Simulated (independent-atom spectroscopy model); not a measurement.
Simulated ion backscattering from a thin film (Rutherford cross sections with L'Ecuyer screening, mean atomic weights, no energy loss or resonances); ideal resolution, and atoms about as light as the ion give no peak. Conditions: 2 MeV ⁴He ions, scattering angle 170°.

Problem. Every element of the compound shows at least one peak. Which elements are present, and in what ratio?

| energy (keV) | relative intensity |
| --- | --- |
| 856 | 32.8 |
| 1330 | 52.1 |
| 1434 | 35.1 |
| 1660 | 100.0 |

In this model the signal per atom, relative to the largest, is 0.0546 for the peak at 856, 0.260 for the peak at 1330, 0.351 for the peak at 1434, 1.00 for the peak at 1660.

Solution. K₂RbTiF₆. Assignments: 856 F, 1330 K, 1434 Ti, 1660 Rb. Intensity over signal per atom gives F 32.8/0.0546 ≈ 600, K 52.1/0.260 ≈ 200, Ti 35.1/0.351 ≈ 100, Rb 100.0/1.00 ≈ 100, in the ratio 6 : 2 : 1 : 1.
